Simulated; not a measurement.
GaN:
```xyz
4
Lattice="3.1748 0.0000 0.0000 -1.5874 2.7494 0.0000 0.0000 0.0000 7.5231" Properties=species:S:1:pos:R:3 pbc="T T T"
Ga     1.5874     0.9165     1.8808
Ga     0.0000     1.8329     5.6423
N      0.0000     0.0000     5.6423
N      0.0000     0.0000     1.8808
```

Relaxed with r²SCAN+D4.

**Question.** Give charges and volumes of the independent atoms from Bader basins, plane-wave PAW r²SCAN+D4.

**Answer.** 

| atom | Bader charge (e) | Bader volume (Å³) |
|---|---|---|
| Ga1 | +1.61 | 13.6 |
| N3 | -1.61 | 19.3 |

Space group P6_3/mmc. The first step of the workflow began from a Materials Project structure, measured or hypothetical; the Crystallography Open Database copy checked does not list it. It is not the phase usual at ambient conditions (space group No. 186, 216). The r²SCAN+D4 relaxation kept the symmetry of its start; phonons on a q-mesh show weakly imaginary modes.

Potentials: the earlier of the program's two PAW sets. The files were generated under PBE; for other functionals the program regenerates the frozen cores, and for LDA and PBEsol the local potential too.
